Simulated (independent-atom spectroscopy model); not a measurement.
# X-ray reflectivity of HfN / Bi₂Se₃ / GaAs

Simulated: specular X-ray reflectivity by Parratt recursion with Névot-Croce roughness and Henke factors; no beam divergence or background; θ is the grazing angle of incidence, not 2θ. Photon energy 8047.8 eV; layers from the top.

| layer | density (g/cm³) | thickness (nm) | roughness of its top (nm) |
| --- | --- | --- | --- |
| HfN | 12.85 | 2.53 | 0.8 |
| Bi₂Se₃ | 6.78 | 3.11 | 0.49 |
| GaAs | 5.32 | substrate | 0.18 |

```
θ (°)  log₁₀ R
  0.1    -0.02
 0.15    -0.03
  0.2    -0.04
 0.25    -0.06
  0.3    -0.12
 0.35    -0.48
  0.4    -0.69
 0.45    -0.87
  0.5    -1.04
 0.55    -1.21
  0.6    -1.38
 0.65    -1.55
  0.7    -1.71
 0.75    -1.87
  0.8    -2.03
 0.85    -2.18
  0.9    -2.33
 0.95    -2.46
    1    -2.59
 1.05    -2.72
  1.1    -2.84
 1.15    -2.97
  1.2    -3.10
 1.25    -3.24
  1.3    -3.40
 1.35    -3.56
  1.4    -3.75
 1.45    -3.96
  1.5    -4.19
 1.55    -4.44
  1.6    -4.72
 1.65    -4.99
  1.7    -5.21
 1.75    -5.31
  1.8    -5.33
 1.85    -5.33
  1.9    -5.34
 1.95    -5.38
    2    -5.45
 2.05    -5.56
  2.1    -5.70
 2.15    -5.87
  2.2    -6.06
 2.25    -6.23
  2.3    -6.32
 2.35    -6.31
  2.4    -6.23
 2.45    -6.15
  2.5    -6.08
 2.55    -6.03
```

The reflectivity stays below one half from 0.35° on. Away from its ends the grid shows 1 minimum deeper than 0.02 in log₁₀ R, and log₁₀ R is -6.0 at 2.55°.
